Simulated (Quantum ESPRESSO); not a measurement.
ZnO has the cubic space group F-43m (No. 216), the zinc blende structure, Pearson symbol cF8. Conventional cell: a = b = c = 4.543 Å, α = β = γ = 90.00°. O on 4d is surrounded by 4 Zn at 1.967 Å (tetrahedral). Zn on 4a is coordinated by 4 O at 1.967 Å (tetrahedral). (Neighbours: up to the widest gap in distance over summed covalent radii, below 1.35, at either atom; cation-cation contacts left out.)
(The calculation used a cell of 2 atoms; values per cell refer to that cell.)

Cell and atoms were relaxed with PBEsol from Materials Project entry mp-1986, within its symmetry.

### Question
What does PBEsol (Quantum ESPRESSO, PseudoDojo norm-conserving, 84 Ry, scalar-relativistic) give for the electronic structure near the Fermi level?

### Answer
The PBEsol gap is direct, 0.67 eV at Γ. 

This is not the ordinary phase of the substance.
